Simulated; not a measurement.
## CdSe2: balancing the decomposition

Method: DFT PBE, scalar-relativistic, plane waves, PAW. All cells share a 420 eV cutoff and Γ-centred k meshes spaced at most about 0.3 Å⁻¹ (about 0.25 or finer for metals, 2π included). No spin polarisation.

The zero of energy is the elements' standard structures at the same level; no fitted shifts are applied.

Temperature and zero-point effects are left out. The reference form of Se is held partly by dispersion forces, which this level lacks.

A trial structure of CdSe2 (reached from: random cell; relaxed: space group Fm-3m (No. 225), a = 6.712 Å) has a formation energy of 0.060 eV/atom. At its composition the lowest mixture among the elements and 2 reference phases computed alike (others may be missing) consists of these:

```tsv
phase	source	ΔE_f (eV/atom)
Se (solid)	element	0.000
CdSe (F-43m)	Materials Project	-0.633
```

Task: Write the balanced decomposition and find its energy per atom, per formula unit and per mole of formula units.

Result: Balancing Cd and Se gives CdSe2 → Se + CdSe. The left side holds 3 atoms, and the products take 1/3 (Se) and 2/3 (CdSe) of them. The mixture therefore lies at 1/3 × (0.000) + 2/3 × (-0.633) = -0.422 eV/atom. The reaction energy is -0.422 − (0.060) = -0.482 eV/atom. Times 3 atoms that is -1.446 eV per CdSe2, and times 96.485 it is -140 kJ per mole of CdSe2. Decomposition is downhill, so the trial structure is unstable against this mixture.
